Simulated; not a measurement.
## Bi started on a Ti site in cubic perovskite SrTiO3, 40 atoms, charge 0

Method: DFT, PBEsol, PAW, plane waves.

Command:

```sh
dft run in.yaml --threads 4 --pin off --max-ram 42750MiB --runs-dir r --events-out ev --progress --plain --backend cuda --devices 0, --max-vram 37GiB
```

The input less its lattice and atoms (starting moments on atoms near the defect: 1 μB in all):

```yaml
crystal:
  symmetry: { detect: false }
kpoints:
  mp_grid: { grid: [1, 1, 1], shift: [0.25, 0.25, 0.25] }
hamiltonian:
  xc: pbesol
magnetization:
  spin_polarized: true
scf:
  occupations: { method: fermi_dirac, width: 0.01 }
relax:
  f_tol: 0.03
  max_steps: 80
  escape_saddle: false
  adjacent_minimum: "off"
output:
  forces: true
  eigenvalues: true
  populations: true
  write_density: true
  write_potential: true
  elf: true
  volumetric_format: npy
```

Start:

```xyz
40
Lattice="7.7828 0.0000 0.0000 0.0000 7.7828 0.0000 0.0000 0.0000 7.7828" Properties=species:S:1:pos:R:3 pbc="T T T"
Sr    7.7620    0.0092    7.7776
Sr    7.7531    7.7571    3.8843
Sr    0.0147    3.8897    7.7756
Sr    7.7602    3.9176    3.9167
Sr    3.8633    7.7729    0.0367
Sr    3.8992    0.0042    3.8935
Sr    3.9164    3.8609    7.7724
Sr    3.8611    3.8654    3.9179
Bi    1.9613    1.9416    1.9469
Ti    1.9371    1.9297    5.8507
Ti    1.9419    5.8327    1.9310
Ti    1.9112    5.8351    5.8370
Ti    5.8719    1.9310    1.9931
Ti    5.8625    1.9414    5.8416
Ti    5.8508    5.8342    1.9496
Ti    5.8332    5.8446    5.8588
O     1.9683    1.9431    0.0087
O     1.9512    1.9910    3.9058
O     1.9476    5.8371    7.7794
O     1.9486    5.8665    3.8911
O     5.8716    1.9604    0.0066
O     5.8218    1.9526    3.9339
O     5.8151    5.8132    0.0197
O     5.8492    5.8277    3.9041
O     7.7778    1.8984    1.9563
O     7.7703    1.9105    5.8207
O     7.7680    5.8479    1.9459
O     7.7543    5.8159    5.8170
O     3.8940    1.9265    1.9774
O     3.9296    1.9383    5.8069
O     3.8872    5.8261    1.9564
O     3.8929    5.8479    5.8113
O     1.9696    7.7574    1.9396
O     1.9378    0.0175    5.8618
O     1.9829    3.9049    1.9630
O     1.9424    3.8826    5.8608
O     5.8495    7.7637    1.9249
O     5.8377    7.7521    5.8339
O     5.8610    3.8992    1.9110
O     5.8730    3.8719    5.8358
```

Steps:

```tsv
step	energy less the first (eV)	largest force component (eV/Å)
start	0.000	2.980
1	-0.642	0.934
2	-0.981	1.183
3	-1.465	1.266
4	-1.592	1.338
5	-1.917	0.387
6	-2.125	0.141
7	-2.224	0.097
8	-2.239	0.134
9	-2.243	0.270
10	-2.262	0.040
11	-2.262	0.040
12	-2.263	0.048
13	-2.263	0.006
```

A structure on the way, about -2.22 eV from the start:

```xyz
40
Lattice="7.7828 0.0000 0.0000 0.0000 7.7828 0.0000 0.0000 0.0000 7.7828" Properties=species:S:1:pos:R:3 pbc="T T T"
Sr    7.7564    7.6978    7.6728
Sr    7.7518    7.7780    3.9227
Sr    7.6783    3.9243    7.7129
Sr    7.7216    3.9904    3.9273
Sr    3.9513    7.6633    7.7674
Sr    3.9935    7.7326    3.9849
Sr    3.9021    3.8925    7.7742
Sr    3.9348    3.9750    4.0102
Bi    1.9551    1.9368    1.9562
Ti    1.9515    1.9650    5.8471
Ti    1.9148    5.8359    1.9562
Ti    1.9465    5.8524    5.8426
Ti    5.8370    1.9199    1.9422
Ti    5.8415    1.9392    5.8393
Ti    5.8150    5.8131    1.9490
Ti    5.8406    5.8295    5.8428
O     2.3021    1.6703    7.6631
O     1.5404    2.1541    4.0256
O     1.9275    6.0523    7.7693
O     1.9829    5.5962    3.9033
O     5.5673    1.9743    7.7759
O     6.0946    1.9169    3.9124
O     5.8943    5.8254    0.0000
O     5.8029    5.8525    3.9081
O     7.6609    1.5660    1.6521
O     7.7636    1.9580    6.1357
O     0.0056    6.1423    2.0085
O     7.7775    5.7885    5.7996
O     4.0273    2.3570    2.2294
O     3.8990    1.9204    5.5541
O     3.9283    5.5321    1.8954
O     3.9077    5.8662    5.8821
O     2.3578    7.6470    2.2079
O     1.8961    7.7519    5.6143
O     1.6007    4.0079    1.6517
O     1.9964    3.8896    6.0606
O     5.5367    7.7752    1.9591
O     5.8776    7.7707    5.8687
O     6.1617    3.9106    1.9544
O     5.8006    3.8972    5.8246
```

End:

```
Sr Bi Ti O
1.0
     7.78282    0.00000    0.00000
     0.00000    7.78282    0.00000
     0.00000    0.00000    7.78282
Sr Bi Ti O
8 1 7 24
Direct
  0.99805 0.98989 0.98925
  0.99934 0.99782 0.50727
  0.98647 0.50297 0.99310
  0.98994 0.51249 0.50994
  0.51029 0.98393 0.00113
  0.51553 0.99346 0.51169
  0.50155 0.50240 0.00224
  0.50934 0.51155 0.51371
  0.24941 0.24991 0.25029
  0.25725 0.25499 0.74954
  0.24813 0.74827 0.25823
  0.25253 0.75513 0.75599
  0.75078 0.24445 0.25870
  0.75370 0.25027 0.75954
  0.75028 0.74494 0.25179
  0.75226 0.75065 0.75206
  0.28804 0.20144 0.98267
  0.19151 0.27660 0.51616
  0.24713 0.78395 0.99628
  0.25345 0.70905 0.49975
  0.70858 0.25547 0.99560
  0.78401 0.24129 0.49913
  0.75709 0.74486 0.00031
  0.74557 0.75483 0.50264
  0.98231 0.22338 0.19502
  0.99380 0.24834 0.78671
  0.00161 0.78230 0.25864
  0.99900 0.74599 0.74489
  0.51623 0.29823 0.28414
  0.49778 0.24861 0.70822
  0.50459 0.72167 0.24421
  0.50117 0.74998 0.75567
  0.29157 0.98385 0.29162
  0.24665 0.99332 0.71291
  0.22210 0.51601 0.19717
  0.25307 0.49674 0.78319
  0.72096 0.00064 0.24822
  0.75008 0.99764 0.75685
  0.78414 0.50466 0.25663
  0.74711 0.49981 0.74448
```

The calculation finished and met its thresholds.

Time: 24 s of wall time on one NVIDIA H100 with 4 processor threads, on a host shared with other runs; peak host memory 1.4 GiB.

Question: How much energy did the relaxation gain, and which atom moved most?

Answer: 2.26 eV in 13 steps, from a start with small random displacements (the gain also holds any tilting of the ideal host); atom 35 (O) moved 0.51 Å, the median atom 0.16 Å (drift of the whole cell removed).

The moment started at 1 μB and ended at 1.0 μB; no other spin state is shown. The one k point has no symmetry partners, which can distort the end along one axis.
